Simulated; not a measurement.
A decomposition energy, worked out: Al2BN3

Computed with DFT PBE, scalar-relativistic, plane waves, PAW. Settings: cutoff 420 eV, Γ-centred meshes spaced at most about 0.3 Å⁻¹ (2π included), Gaussian smearing. No spin polarisation.

Energies over the elements count from the elements' standard structures at the same level (N₂ as a molecule), with no fitted energy shifts.

All energies are static (0 K, no zero-point motion). No dispersion correction is applied, so the spacing and binding between layers, chains or molecules are poorly described (BN P6_3/mmc).

A trial structure of Al2BN3 (reached from: Al and B ordered on zinc blende sites; relaxed: space group P3m1 (No. 156), a = 2.959 Å, c = 7.234 Å) has a formation energy of -0.995 eV/atom. At its composition the lowest mixture among the elements and 6 reference phases computed alike (others may be missing) consists of these:

```tsv
phase	source	ΔE_f (eV/atom)
AlN (P6_3mc)	COD	-1.368
BN (P6_3/mmc)	Materials Project	-1.252
```

Question: Write the balanced decomposition and find its energy per atom, per formula unit and per mole of formula units.

Answer: Balancing Al, B and N gives Al2BN3 → 2 AlN + BN. The left side holds 6 atoms, and the products take 4/6 (AlN) and 2/6 (BN) of them. The mixture therefore lies at 4/6 × (-1.368) + 2/6 × (-1.252) = -1.329 eV/atom. The reaction energy is -1.329 − (-0.995) = -0.334 eV/atom. Times 6 atoms that is -2.004 eV per Al2BN3, and times 96.485 it is -193 kJ per mole of Al2BN3. Decomposition is downhill, so the trial structure is unstable against this mixture.
